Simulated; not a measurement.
The relaxed structure here is a generated cell of WS2: the first start was made by placing the elements on the sites of a structure type, and the end was not matched to a known phase here, so it may be hypothetical. Known forms of WS2 include space group No. 194.

The end point of a relaxation of WS₂. Space group C2/c (No. 15). Calculation: r2SCAN (plane waves to 500 eV, PAW, scalar-relativistic).

```cif
data_S8W4
_chemical_formula_sum 'S8 W4'
_space_group_name_H-M_alt 'C2/c'
_space_group_IT_number 15
_space_group_name_Hall '-C 2yc'
_cell_length_a 7.54863
_cell_length_b 5.91582
_cell_length_c 6.01324
_cell_angle_alpha 90.000
_cell_angle_beta 120.097
_cell_angle_gamma 90.000
loop_
_atom_site_label
_atom_site_type_symbol
_atom_site_symmetry_multiplicity
_atom_site_Wyckoff_symbol
_atom_site_fract_x
_atom_site_fract_y
_atom_site_fract_z
_atom_site_occupancy
S1 S 8 f 0.15722 0.23457 0.14862 1
W1 W 4 e 0.00000 0.06406 0.75000 1
```
(The calculation used a cell of 6 atoms; values per cell refer to that cell.)

```json
{
 "volume_per_atom": "19.36 Å³",
 "band_gap": "zero (metallic)",
 "Density of states at the Fermi level": "about 0.32 states/eV/atom (0.05 eV Fermi–Dirac broadening, 11×11×9 k-mesh)",
 "shortest_distances": "S–W 2.31 Å; S–S 2.78 Å; W–W 3.10 Å",
 "k-mesh": "11×11×9"
}
```

Band energies at high-symmetry points (eV from the Fermi level; labels of this space group; no spin-orbit coupling), from −5 eV up to 2.4 eV:

```json
[
 {"point": "Γ", "energies": "-4.78 -4.30 -4.21 -3.76 -3.60 -2.77 -0.61 -0.26 -0.12 0.51 0.97 1.50 1.67 2.28"},
 {"point": "C", "energies": "-4.49 -4.02 -3.20 -1.84 -1.18 -1.00 -0.88 -0.55 -0.35 1.32 1.43"},
 {"point": "C2", "energies": "-4.49 -4.02 -3.20 -1.84 -1.18 -1.00 -0.88 -0.55 -0.35 1.32 1.43"},
 {"point": "Y2", "energies": "-4.49 -4.03 -3.19 -1.79 -1.10 -1.02 -0.90 -0.56 -0.34 1.34 1.46"},
 {"point": "M2", "energies": "-4.92 -4.92 -4.25 -4.25 -3.36 -3.36 -2.48 -2.48 -0.90 -0.90 0.93 0.93"},
 {"point": "D", "energies": "-4.75 -4.75 -3.90 -3.90 -3.33 -3.33 -2.54 -2.54 -1.08 -1.08 0.73 0.73"},
 {"point": "D2", "energies": "-4.75 -4.75 -3.90 -3.90 -3.33 -3.33 -2.54 -2.54 -1.08 -1.08 0.73 0.73"},
 {"point": "A", "energies": "-5.00 -5.00 -4.63 -4.63 -3.02 -3.02 -2.01 -2.01 0.05 0.05 0.96 0.96"}
]
```

No spin polarisation in the result.
